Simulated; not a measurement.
Starting cell, RuP2 (space group Pnnm):

```
CELL_PARAMETERS angstrom
     10.15369     0.00000     0.00000
      5.07684     5.83876     0.00000
      0.00000     0.00000     2.85013
ATOMIC_POSITIONS crystal
  P  0.73270 0.87187 0.50000
  P  0.23270 0.87187 0.50000
  P  0.26730 0.12813 0.50000
  P  0.76730 0.12813 0.50000
  P  0.10457 0.62813 0.00000
  P  0.60457 0.62813 0.00000
  P  0.89543 0.37187 0.00000
  P  0.39543 0.37187 0.00000
  Ru 0.00000 0.50000 0.50000
  Ru 0.50000 0.50000 0.50000
  Ru 0.00000 0.00000 0.00000
  Ru 0.50000 0.00000 0.00000
```

The atoms are displaced by Q × the pattern below (from a DFPT mode at S = (0.5, 0.5, 0.0), largest move 1; Q in Å), at fixed cell. It is one choice among 2 degenerate patterns. (q is in reciprocal vectors of the primitive cell; the cell shown is doubled to hold the pattern.)

| atom | x | y | z |
|---|---|---|---|
| P1 | 0.626 | -0.780 | 0.000 |
| P2 | -0.626 | 0.780 | 0.000 |
| P3 | 0.626 | -0.780 | 0.000 |
| P4 | -0.626 | 0.780 | 0.000 |
| P5 | -0.047 | -0.313 | 0.000 |
| P6 | 0.047 | 0.313 | 0.000 |
| P7 | -0.047 | -0.313 | 0.000 |
| P8 | 0.047 | 0.313 | 0.000 |
| Ru9 | -0.100 | 0.210 | 0.000 |
| Ru10 | 0.100 | -0.210 | 0.000 |
| Ru11 | 0.237 | -0.131 | 0.000 |
| Ru12 | -0.237 | 0.131 | 0.000 |

All values below come from LDA (plane waves to 420 eV, PAW, scalar-relativistic). k mesh 6×6×12 (Γ-centred), Fermi-Dirac smearing 0.05 eV. E stands for the smeared free energy. RuP2 is run without spin polarisation. RuP2 was relaxed with its symmetry unable to fall. The zero of ΔE is the undisplaced structure.

| Q (Å) | ΔE (meV/cell) |
|---|---|
| -0.100 | 491 |
| -0.067 | 217 |
| -0.033 | 54 |
| 0.000 | 0 |
| 0.033 | 54 |
| 0.067 | 217 |
| 0.100 | 491 |

Which DFPT wavenumber at S = (0.5, 0.5, 0.0) belongs to this mode?
(A) 247 cm⁻¹
(B) 156 cm⁻¹
(C) 473 cm⁻¹
(D) 403 cm⁻¹

D, 403 cm⁻¹. The curvature of the scan gives 403 cm⁻¹

(For displaced atoms, the force is minus the slope of the energy, and its curvature is a force constant, which sets phonon frequencies.)
